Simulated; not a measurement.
hypothetical Ga₂O₃ (space group P-3m1)

```
Ga2O3
1.0
    2.99314     0.00000     0.00000
   -1.49657     2.59214     0.00000
    0.00000     0.00000     6.97424
Ga O
2 3
Direct
  0.33333   0.66667   0.20002
  0.66667   0.33333   0.79998
  0.00000   0.00000   0.00000
  0.33333   0.66667   0.69515
  0.66667   0.33333   0.30485
```

Computed with PBEsol (plane waves to 420 eV, PAW, scalar-relativistic). DFPT wavenumbers on a 10×10×4 k mesh, in cm⁻¹; i marks imaginary ones, q is in fractions of the reciprocal vectors of the cell shown, and the three acoustic modes at Γ are left out. The non-analytic (LO-TO) term is not included, so polar modes at Γ have their transverse values. Ga2O3 was placed on the given prototype; in this space group it isn't among the measured cells at hand, so it is a hypothetical phase, unless it forms under other conditions; the measured ambient cells at hand have space group No. 12 or 33 or 167. Ga2O3 was relaxed with its symmetry unable to fall.

### Question
Is the structure dynamically stable at Γ, M = (0.5, 0.0, 0.0), A = (0.0, 0.0, 0.5), L = (0.5, 0.0, 0.5)?

### Answer
Unstable at this level: the lowest mode is 119i cm⁻¹ at L = (0.5, 0.0, 0.5).

### Question
Predict the phonon wavenumbers at Γ, M = (0.5, 0.0, 0.0), A = (0.0, 0.0, 0.5), L = (0.5, 0.0, 0.5).

### Answer
```
q                                                                          wavenumbers (cm⁻¹)
-------------------  ------------------------------------------------------------------------
Γ                                   84i (×2), 72 (×2), 205, 397, 533, 533, 539 (×2), 542 (×2)
M = (0.5, 0.0, 0.0)  114i, 91, 98, 131, 148, 236, 321, 340, 430, 474, 496, 573, 579, 658, 660
A = (0.0, 0.0, 0.5)    84i (×2), 28 (×2), 30, 67 (×2), 202, 523, 527, 541 (×2), 541 (×2), 562
L = (0.5, 0.0, 0.5)  119i, 80, 99, 120, 150, 235, 321, 345, 426, 485, 489, 576, 577, 655, 662
```
